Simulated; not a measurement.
# Sb2Pt: gradients before and after relaxing the atoms

Start: a structure deposited in the COD, taken as it stands.

```cif
data_Sb2Pt
_symmetry_space_group_name_H-M 'Pa-3'
_symmetry_Int_Tables_number 205
_cell_length_a 6.4410
_cell_length_b 6.4410
_cell_length_c 6.4410
_cell_angle_alpha 90.000
_cell_angle_beta 90.000
_cell_angle_gamma 90.000
loop_
_atom_site_label
_atom_site_type_symbol
_atom_site_symmetry_multiplicity
_atom_site_Wyckoff_symbol
_atom_site_fract_x
_atom_site_fract_y
_atom_site_fract_z
Sb Sb 8 c 0.3800 0.3800 0.3800
Pt Pt 4 a 0.0000 0.0000 0.0000
```

One atom of each set is listed.

Computed with an electronic-structure code: DFT, PBE, plane waves and PAW, scalar-relativistic, 420 eV cutoff, Γ-centred 5×5×5 k-points, Fermi–Dirac smearing 0.05 eV.

The largest force at the start is 1.2 eV/Å. Relaxing the ions at fixed cell moves them by 0.062 Å at most (atom 5, Sb) and 0.051 Å rms. End positions:

Sb (0.3744, 0.3744, 0.3744)
Pt (0.0000, 0.0000, 0.0000)

| site | moved (Å) | first shell before | first shell after | V_zz before (10²¹ V/m²) | η before |
| --- | --- | --- | --- | --- | --- |
| Sb | 0.062 | 1 Sb at 2.68 Å, 3 Pt at 2.68 Å | 3 Pt at 2.67 Å, 1 Sb at 2.80 Å | 3.64 | 0.00 |
| Pt | 0.000 | 6 Sb at 2.68 Å | 6 Sb at 2.67 Å | -6.78 | 0.00 |

Q: How do the gradients change?

A: 

```
site  V_zz after  η after  change of V_zz
  Sb        6.59     0.00           +2.95
  Pt       -6.98     0.00           -0.20
```

The largest change of V_zz is on Sb, from 3.64 to 6.59. In per cent, |V_zz| changes by +81 on Sb, +3 on Pt (all sites that start above 2). The electronic state changes along with the positions (the gap closes), so the changes aren't those of geometry alone.

Spin–orbit coupling is left out, which by the program's warning shifts gradients at and beside heavy atoms such as Pt by some per cent, and by up to a factor of two. With these PAW files V_zz is typically within 2 to 3 % of all-electron values, but misses above 10 % occur on Sb.
Before: At this cell the PBE pressure is 7 GPa, so with PBE the cell would grow if it were relaxed. With a gap of 0.19 eV under a smearing of 0.05 eV the band edges are partly filled, so small gradients can hang on the smearing and the k-mesh.
After: At this cell the PBE pressure is 6 GPa, so with PBE the cell would grow if it were relaxed. With no gap above 0.1 eV, as in a metal, the gradients can converge slowly in k.

Of two timed runs behind this (inputs of 12 atoms), the shorter took 25 s of wall time and the longer 68 s, on one thread of Intel Xeon Platinum 8259CL (Skylake/Cascade Lake). Launch command: `dft run input.yaml --threads 1 --pin off --max-ram 3072MiB --backend cpu --events-out ev --progress --plain --runs-dir out`. The hosts were shared with other jobs. The program was a development build.
